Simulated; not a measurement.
**Question.** Monolayer Al2O3 (polar In2Se3 (zinc-blende-like)-type, P3m1 in the vacuum cell, 5 atoms) is relaxed with r²SCAN+D4 (plane waves, PAW). What in-plane lattice and thickness result?

**Answer.** a = 2.918 Å; 4.23 Å between the outermost nuclei.

Valence-band maximum: at K. Conduction-band minimum: at Γ. Ionisation potential (Kohn–Sham): 9.06 from the upper, 4.92 eV from the lower vacuum level. Electron affinity (Kohn–Sham): 5.85 from the upper, 1.71 eV from the lower vacuum level. Electron effective mass, in the valley at Γ: 0.47 mₑ. Hole effective mass, in the valley at K: 5.3 mₑ. Step of the vacuum level across the layer: 4.14 eV. HSE06 gap on the r²SCAN+D4 cell: 4.12 eV. Bader charges: O -1.73 to -1.69, Al +2.55 to +2.59 e.

The layer was typed in or built on a layer type; whether it exists free-standing was not checked. The r²SCAN+D4 relaxation kept the symmetry of its start; its stability against distortions is not shown here.

Potentials: the later of the program's two PAW sets.
